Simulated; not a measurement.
GeP3 (space group R-3m): frozen-phonon scan

Relaxed GeP$_{3}$ (space group R-3m):

```yaml
crystal:
  lattice:
    - [7.00812, 4.04614, 6.25953]
    - [-3.50406, 2.02307, 3.12976]
    - [0.00000, -4.04614, 3.12976]
  atoms:
    - { symbol: Ge, position: [0.36829, 0.73657, 0.73657] }
    - { symbol: Ge, position: [0.86829, 0.73657, 0.73657] }
    - { symbol: Ge, position: [0.13171, 0.26343, 0.26343] }
    - { symbol: Ge, position: [0.63171, 0.26343, 0.26343] }
    - { symbol: P, position: [0.10917, 0.21835, 0.74246] }
    - { symbol: P, position: [0.60917, 0.21835, 0.74246] }
    - { symbol: P, position: [0.39083, 0.78165, 0.25754] }
    - { symbol: P, position: [0.89083, 0.78165, 0.25754] }
    - { symbol: P, position: [0.37123, 0.21835, 0.21835] }
    - { symbol: P, position: [0.87123, 0.21835, 0.21835] }
    - { symbol: P, position: [0.12877, 0.78165, 0.78165] }
    - { symbol: P, position: [0.62877, 0.78165, 0.78165] }
    - { symbol: P, position: [0.10917, 0.74246, 0.21835] }
    - { symbol: P, position: [0.60917, 0.74246, 0.21835] }
    - { symbol: P, position: [0.39083, 0.25754, 0.78165] }
    - { symbol: P, position: [0.89083, 0.25754, 0.78165] }
```

The atoms are displaced by Q × the pattern below (from a DFPT mode at L = (0.5, 0.0, 0.0), largest move 1; Q in Å), at fixed cell. (q is in reciprocal vectors of the primitive cell; the cell shown is doubled to hold the pattern.)

```csv
atom,x,y,z
Ge1,0.006,-0.011,0.000
Ge2,-0.006,0.011,0.000
Ge3,0.006,-0.011,0.000
Ge4,-0.006,0.011,0.000
P5,0.492,-0.377,-0.235
P6,-0.492,0.377,0.235
P7,0.492,-0.377,-0.235
P8,-0.492,0.377,0.235
P9,-0.500,0.866,0.000
P10,0.500,-0.866,0.000
P11,-0.500,0.866,0.000
P12,0.500,-0.866,0.000
P13,0.080,-0.615,0.235
P14,-0.080,0.615,-0.235
P15,0.080,-0.615,0.235
P16,-0.080,0.615,-0.235
```

These are LDA (plane waves to 420 eV, PAW, scalar-relativistic) values and carry that method's errors. k mesh 5×9×9 (Γ-centred), Fermi-Dirac smearing 0.05 eV. E stands for the smeared free energy. Compression counts positive. With partly filled bands, energies and forces of such displacements shift with the k mesh and the smearing. GeP3 was relaxed with its symmetry unable to fall. ΔE is measured from the undisplaced structure.

| Q (Å) | ΔE (meV/cell) | −dE/dQ from forces (eV/Å) | P (GPa) |
|---|---|---|---|
| -0.280 | 5323 | 45.237 | 10.2 |
| -0.233 | 3482 | 34.002 | 6.9 |
| -0.187 | 2117 | 24.830 | 4.3 |
| -0.140 | 1141 | 17.233 | 2.4 |
| -0.093 | 490 | 10.804 | 1.1 |
| -0.047 | 120 | 5.177 | 0.3 |
| 0.000 | 0 | 0.000 | 0.0 |
| 0.047 | 120 | -5.177 | 0.3 |
| 0.093 | 490 | -10.804 | 1.1 |
| 0.140 | 1141 | -17.233 | 2.4 |
| 0.187 | 2117 | -24.830 | 4.3 |
| 0.233 | 3482 | -34.002 | 6.9 |
| 0.280 | 5323 | -45.237 | 10.2 |

Read from the data:

The energy at Q = 0.280 Å is 5323 meV/cell. Space group of the distorted cell: C2/c (No. 15), lowered from R-3m. Symmetry of the curve: even: the same for both signs. Shape of the curve: a single well with its minimum at or next to zero displacement. Harmonic wavenumber from the curvature (finite differences): 357 cm⁻¹.

(For displaced atoms, the force is minus the slope of the energy, and its curvature is a force constant, which sets phonon frequencies.)
